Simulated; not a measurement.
## Structures of MgC2: which is lowest?

Plane-wave DFT with scalar-relativistic PAW potentials, cutoff 420 eV, Γ-centred meshes chosen by cell and gap, Gaussian smearing with energies taken to zero width. Every cell was relaxed (cell and atoms) in a run of its own, within the symmetry of its start. Functional: PBE.

Relaxed structures (starts from databases or built by putting these elements on another compound's sites):
A. I4/mmm, 3 atoms in the computed cell, a = 3.652 Å, c = 5.630 Å; sites (symmetry × multiplicity) Mg 4/mmm × 2, C 4mm × 4; start: built
B. R-3m, 3 atoms in the computed cell, a = 3.463 Å, c = 11.238 Å; sites (symmetry × multiplicity) Mg -3m × 3, C 3m × 6; start: built

Task: Rank them by energy. Could pressure change the order?

Result:
| structure | group | E − E(lowest) (meV/atom) | V (Å³/atom) | gap on mesh (eV) |
| --- | --- | --- | --- | --- |
| A | I4/mmm | 0.0 | 12.52 | 1.82 |
| B | R-3m | 77 | 12.97 | 2.38 |

A is lowest, 77 meV/atom under B. The lowest is also the densest of these, so pressure wouldn't bring one of the others in at first order. Other structures may lie lower than all of these, and vibrations aren't counted.

An odd mesh misses points on the zone edge, so a gap read on it can be too wide.

Cost: of two timed runs behind this (PBE cell relaxation; inputs of 3 atoms), the shorter took 11 s of wall time and the longer 12 s, on one thread (processor not recorded). Launch command of the longer: `dft run input.yaml --threads 1 --pin off --max-ram 1331MiB --backend cpu --events-out ev --progress --plain --runs-dir out`. The program was a development build.
